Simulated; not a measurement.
# How hard is it to compress?

Screening note. Bulk modulus and its pressure derivative give the pressure that a small compression needs; a soft, simple solid makes a sensitive pressure gauge, a stiff one a good anvil or seat.

The yardstick is fcc Au. Hydrostatic compression by 2 % of the volume (V₀/V = 1.0204), no change of phase.

Where the numbers come from: B₀, B₀′: PBEsol, Birch–Murnaghan fit of energy against volume; volume per atom: PBEsol, relaxed cell.

The figures follow from the printed values by these rules: linear estimate = B₀ × compression; P = (B₀/B₀′)[(V₀/V)^B₀′ − 1]; modulus under load = B₀ + B₀′P; relative pressure = P/P_ref.

```tsv
crystal	B₀ (GPa)	B₀′	V (Å³/atom)	linear estimate (GPa)	Murnaghan pressure (GPa)	modulus there (GPa)	pressure (relative)
fcc Au, reference	174	5.8	17.00	3.5	3.728	196	1.00
ZrSiS (P4/nmm, tP6)	138	4.9	16.57	2.8	2.929	152	0.79
CaGaN (P4/nmm, tP6)	83.6	4.8	15.52	1.7	1.773	92.1	0.48
SrClF (P4/nmm, tP6)	53.6	5.2	19.23	1.1	1.141	59.5	0.31
```

Runs started from generated or typed cells of the structure named: fcc Au. Whether these are the forms stable at ambient conditions was not checked: ZrSiS (P4/nmm, tP6); CaGaN (P4/nmm, tP6); SrClF (P4/nmm, tP6). Spin–orbit coupling is left out unless named.

For ZrSiS (P4/nmm, tP6), step by step:

linear estimate: 138 × 2/100 = 2.8 GPa; P = (138/4.9) × (1.0204^4.9 − 1) = 2.929 GPa; modulus there: 138 + 4.9 × 2.929 = 152 GPa; relative pressure: 2.929/3.728 = 0.79.

In order of relative pressure, highest first: fcc Au (1.00 ± 0.050), ZrSiS (P4/nmm, tP6) (0.79 ± 0.039), CaGaN (P4/nmm, tP6) (0.48 ± 0.024), SrClF (P4/nmm, tP6) (0.31 ± 0.015). The ± follows from allowances picked for this note (B₀ 5 %, B₀′ 0.4), carried to first order and added in quadrature, each row's own inputs moving alone; ≈ joins neighbours closer than their two ± added in quadrature.

B₀′ is the least certain number of such a fit, often by half a unit. Where several phases of a formula are at hand, those over 0.1 eV/atom above the lowest were not drawn (by r²SCAN where it compared them, else by the largest value; a layered or molecular lowest phase counts only with a dispersion term); other phases could lie lower still. The rows are a sample and no shortlist: familiar crystals first, some related and some not, whatever their agreement with measurement; tables with many equal figures were not kept. ZrSiS and SrClF have layered structures of the PbFCl type, and PBEsol was run without a dispersion term. Limits of the draw: B₀′ of 2 to 8; no unfamiliar magnets, and cubic perovskites only if shown or known to be stable. As a rule kept out of such tables: 4f compounds, open-shell compounds run without a Hubbard term, cells found unstable in the tests at hand, cells close to a higher symmetry, and runs set to a pressure or over 12 % in volume from the crystal's fullest run.
